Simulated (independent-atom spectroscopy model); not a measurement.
## X-ray reflectivity of Sc / MgF₂ / W / NiO / InP

Simulated: specular X-ray reflectivity by Parratt recursion with Névot-Croce roughness and Henke factors; no beam divergence or background; θ is the grazing angle of incidence, not 2θ. Photon energy 10000 eV; layers from the top.

```
layer  density (g/cm³)  thickness (nm)  roughness of its top (nm)
   Sc             2.72            7.19                       0.87
 MgF₂             3.13            2.13                       0.71
    W            16.71            8.27                       0.69
  NiO             6.48            11.3                       0.44
  InP             4.81       substrate                       0.99
```

```csv
θ (°),log₁₀ R
0.08,-0.02
0.11,-0.02
0.14,-0.03
0.17,-0.05
0.2,-0.06
0.23,-0.08
0.26,-0.11
0.29,-0.15
0.32,-0.19
0.35,-0.26
0.38,-0.33
0.41,-0.41
0.44,-0.56
0.47,-0.86
0.5,-1.34
0.53,-1.94
0.56,-2.59
0.59,-3.21
0.62,-2.94
0.65,-2.50
0.68,-2.22
0.71,-2.10
0.74,-2.11
0.77,-2.24
0.8,-2.44
0.83,-2.71
0.86,-3.05
0.89,-3.53
0.92,-4.38
0.95,-5.03
0.98,-4.12
1.01,-3.74
1.04,-3.51
1.07,-3.39
1.1,-3.34
1.13,-3.35
1.16,-3.42
1.19,-3.55
1.22,-3.74
1.25,-4.02
```

The reflectivity stays below one half from 0.38° on. Away from its ends the grid shows 2 minima deeper than 0.02 in log₁₀ R, and log₁₀ R is -4.0 at 1.25°.
